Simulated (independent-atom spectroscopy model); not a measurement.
## Angle-resolved photoemission from 13 nm InSb on GaAs

Simulated: angle-resolved photoelectron peak ratio of a uniform film on a substrate, with effective attenuation lengths from TPP-2M inelastic mean free paths (nominal band gaps) corrected for elastic scattering by the single-scattering albedo, Dirac-Hartree-Slater cross sections, magic-angle geometry in the dipole approximation. Angles are from the surface normal. Film InSb (5.18 g/cm³) on GaAs (5.32 g/cm³), photon energy 5414.7 eV, peaks Sb 2p3/2 (film) and As 2p3/2 (substrate).

Attenuation lengths: 2.57 nm for the film peak in the film, 7.12 nm for the substrate peak in the film and 6.23 nm in the substrate.

The ratio is R = R∞·[1 − exp(−d/(L_f cos θ))]/exp(−d/(L_s cos θ)), with L_f and L_s the first two lengths and R∞ = 1.586 the ratio of the bulk signals, which holds the third.

| emission angle (°) | film/substrate ratio |
| --- | --- |
| 0 | 9.77 |
| 10 | 10.1 |
| 20 | 11.0 |
| 30 | 13.0 |
| 40 | 17.2 |
| 45 | 20.9 |
| 50 | 27.1 |
| 55 | 38.2 |
